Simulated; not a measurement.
Al4C3:
```
Al4C3
1.0
    1.66905     0.96363     8.32645
   -1.66905     0.96363     8.32645
    0.00000    -1.92726     8.32645
Al C
4 3
Cartesian
  0.00000   0.00000  21.73381
  0.00000   0.00000   3.24555
  0.00000   0.00000  17.64847
  0.00000   0.00000   7.33089
  0.00000   0.00000  19.56732
  0.00000   0.00000   5.41203
  0.00000   0.00000   0.00000
```

Relaxed with PBEsol.

Problem. Give the optical modes at the zone centre with their infrared activity from DFPT, the unnamed program at the PBEsol level (PAW).

Solution. Transverse frequencies, without the LO–TO term; a row sums one degenerate level.

```tsv
ω (cm⁻¹)	degeneracy	IR ((D/Å)²/amu)	activity	symmetry
168	2	2.00	IR	Eu
251	2	0.00	IR-inactive	Eg
284	2	0.00	IR-inactive	Eg
327	1	19.22	IR	A2u
347	1	0.00	IR-inactive	A1g
426	2	81.71	IR	Eu
485	1	0.00	IR-inactive	A1g
552	1	30.31	IR	A2u
712	1	48.09	IR	A2u
723	2	0.00	IR-inactive	Eg
730	2	78.02	IR	Eu
857	1	0.00	IR-inactive	A1g
```

Problem. How high does the top mode go among those that the LO–TO term moves?

Solution. 848 cm⁻¹ for q along x, 848 cm⁻¹ for q along y, 844 cm⁻¹ for q along z.

Space group R-3m. The workflow started from a Materials Project entry (that database holds measured and hypothetical structures alike); the Crystallography Open Database files this formula in space group No. 166, but the cells were not matched. Its standing as an ambient phase is unchecked. The PBEsol relaxation kept the symmetry of its start; whether a distortion lowers the energy is not shown.

Potentials: the later of the program's two PAW sets.
